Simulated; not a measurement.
Computed properties of NbO

NbO:
```cif
data_Nb3O3
_chemical_formula_sum 'Nb3 O3'
_space_group_name_H-M_alt 'Pm-3m'
_space_group_IT_number 221
_space_group_name_Hall '-P 4 2 3'
_cell_length_a 4.21738
_cell_length_b 4.21738
_cell_length_c 4.21738
_cell_angle_alpha 90.000
_cell_angle_beta 90.000
_cell_angle_gamma 90.000
loop_
_atom_site_label
_atom_site_type_symbol
_atom_site_symmetry_multiplicity
_atom_site_Wyckoff_symbol
_atom_site_fract_x
_atom_site_fract_y
_atom_site_fract_z
_atom_site_occupancy
Nb1 Nb 3 c 0.00000 0.50000 0.50000 1
O1 O 3 d 0.00000 0.00000 0.50000 1
```

Space group Pm-3m (No. 221); conventional cell a = b = c = 4.217 Å, α = β = γ = 90.00°.

Method: r²SCAN (plane waves, PAW). The cell and atoms are relaxed at this level. Other levels are named where they apply.

### Cell and energy

- Volume per atom = 12.50 Å³
- Density = 7.23 g/cm³
- Formation energy from the elements (no fitted shifts) = -2.19 eV/atom

### Electronic structure

- Electronic character: metallic (no gap)
- Density of states at the Fermi level: 0.36 states/eV per atom (mean over ±0.08 eV)

The first step of the workflow began from a Materials Project structure, measured or hypothetical; the Crystallography Open Database files this formula in space group No. 221, but the cells were not matched. Its standing as an ambient phase is unchecked. The r²SCAN relaxation kept the symmetry of its start; its stability against distortions is not shown here. The run is not spin-polarised. With an odd number of electrons in the cell and no spin polarisation, the count alone makes it a metal. The references are the lowest solids computed at this level, not always the standard phases (solids in place of the gases). Scalar-relativistic: spin–orbit coupling is off unless named, which matters more the heavier the elements.

Potentials: the earlier of the program's two PAW sets.
